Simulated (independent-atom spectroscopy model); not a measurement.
X-ray reflectivity of Ta / GaAs

Calculated: specular X-ray reflectivity by Parratt recursion with Névot-Croce roughness and Henke factors; no beam divergence or background; θ is the grazing angle of incidence, not 2θ. Photon energy 10000 eV; layers from the top.

```
layer  density (g/cm³)  thickness (nm)  roughness of its top (nm)
   Ta            16.58              48                       0.93
 GaAs             5.32       substrate                       0.54
```

(θ (°), log₁₀ R): (0.070, -0.03), (0.090, -0.04), (0.110, -0.05), (0.130, -0.05), (0.150, -0.06), (0.170, -0.07), (0.190, -0.09), (0.210, -0.10), (0.230, -0.11), (0.250, -0.13), (0.270, -0.14), (0.290, -0.17), (0.310, -0.19), (0.330, -0.23), (0.350, -0.28), (0.370, -0.36), (0.390, -0.49), (0.410, -0.68), (0.430, -0.87), (0.450, -1.06), (0.470, -1.20), (0.490, -1.38), (0.510, -1.47), (0.530, -1.64), (0.550, -1.76), (0.570, -1.81), (0.590, -2.03), (0.610, -2.05), (0.630, -2.12), (0.650, -2.38), (0.670, -2.32), (0.690, -2.39), (0.710, -2.71), (0.730, -2.59), (0.750, -2.62), (0.770, -3.01), (0.790, -2.90), (0.810, -2.83), (0.830, -3.24), (0.850, -3.27), (0.870, -3.04), (0.890, -3.36), (0.910, -3.73), (0.930, -3.30), (0.950, -3.43), (0.970, -4.15), (0.990, -3.67), (1.010, -3.54), (1.030, -4.14), (1.050, -4.24)

The reflectivity stays below one half from 0.37° on. Away from its ends the grid shows 6 minima deeper than 0.02 in log₁₀ R, and log₁₀ R is -4.2 at 1.05°. Above the critical angle this step would barely resolve the fastest fringes.
